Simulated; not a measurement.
Consider the following.

Ag:
Space group Pm-3n (No. 223); a = 5.162 Å, b = 5.162 Å, c = 5.162 Å, α = 90.00°, β = 90.00°, γ = 90.00°

```tsv
atom	site	symmetry	x	y	z
Ag	2a	m-3.	0.0000	0.0000	0.0000
Ag	6c	-4m.2	0.0000	0.5000	0.2500
```

This is the PBEsol-relaxed structure.

Q: All from PBEsol (plane waves, PAW), unless another level is named. Predict the density of states at the Fermi level.

A: 0.29 states/eV per atom (mean over ±0.08 eV).

Q: What about the gap with spin–orbit coupling?

A: none (metallic).

The start of the workflow was typed in or built on a structure type; neither database checked (COD, Materials Project) lists it. It is not the phase usual at ambient conditions (space group No. 225). Symmetry was held in the PBEsol relaxation. At this level the phase is mechanically unstable. No spin polarisation was allowed. Spin–orbit coupling is left out wherever it is not named.

Potentials: the earlier of the program's two PAW sets. The files were generated under PBE; for other functionals the program regenerates the frozen cores, and for LDA and PBEsol the local potential too.
